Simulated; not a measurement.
A starting guess for MnSi:

```
CELL_PARAMETERS angstrom
      4.58032     0.00000     0.00000
      0.00000     4.58032     0.00000
      0.00000     0.00000     4.58032
ATOMIC_POSITIONS crystal
  Mn 0.13652 0.13652 0.13652
  Mn 0.63652 0.36348 0.86348
  Mn 0.86348 0.63652 0.36348
  Mn 0.36348 0.86348 0.63652
  Si 0.84240 0.84240 0.84240
  Si 0.34240 0.65760 0.15760
  Si 0.15760 0.34240 0.65760
  Si 0.65760 0.15760 0.34240
```
Starting moments (μB, in the order of the atoms Mn Mn Mn Mn Si Si Si Si): 4.0 4.0 4.0 4.0 0.0 0.0 0.0 0.0.

What pressure and largest force component does DFT-r²SCAN with PAW potentials find here?

-2.2 GPa and 0.18 eV/Å.

Cell and atoms are relaxed under the start's symmetry. What changes?

The volume shrinks by 1.5 % and the energy changes by -4 meV/atom; space group P2_13. Structure at the end of this first relaxation, on a coarse k-mesh:
```
CELL_PARAMETERS angstrom
      4.55727     0.00000     0.00000
      0.00000     4.55727     0.00000
      0.00000     0.00000     4.55727
ATOMIC_POSITIONS crystal
  Mn 0.13918 0.13918 0.13918
  Mn 0.63918 0.36082 0.86082
  Mn 0.86082 0.63918 0.36082
  Mn 0.36082 0.86082 0.63918
  Si 0.84529 0.84529 0.84529
  Si 0.34529 0.65471 0.15471
  Si 0.15471 0.34529 0.65471
  Si 0.65471 0.15471 0.34529
```

Symmetry was held in the r²SCAN relaxation. The runs shown start from the moments given; the last run of the workflow is ferromagnetic, chosen from 4 collinear starts compared on coarse meshes (ties went to the first, and starts can fall back to one state), not a proven ground state. Textbook magnetic order: helical. For itinerant 3d metals, meta-GGAs of the SCAN family and hybrids are commonly reported to give too large moments.

Potentials: the later of the program's two PAW sets.
